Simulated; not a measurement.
PbS:
```yaml
crystal:
  lattice:
    - [2.08715, 1.20502, 3.40720]
    - [-2.08715, 1.20502, 3.40720]
    - [0.00000, -2.41003, 3.40720]
  atoms:
    - { symbol: Pb, position: [0.50000, 0.50000, 0.50000] }
    - { symbol: S, position: [0.00000, 0.00000, 0.00000] }
```

PBEsol in a plane-wave PAW code gives a gap of 0.20 eV without spin–orbit coupling, maximum at L, minimum at T.

Question: What happens when spin–orbit coupling is switched on?

Answer: The gap rises by 0.03 eV, to 0.23 eV; maximum at L, minimum at T. The small gap may have closed and reopened with inverted band order, as semilocal functionals often give for heavy narrow-gap crystals.

Space group Fm-3m (rock salt). The PBEsol relaxation kept the symmetry of its start.

Potentials: the earlier of the program's two PAW sets. The files were generated under PBE; for other functionals the program regenerates the frozen cores, and for LDA and PBEsol the local potential too.
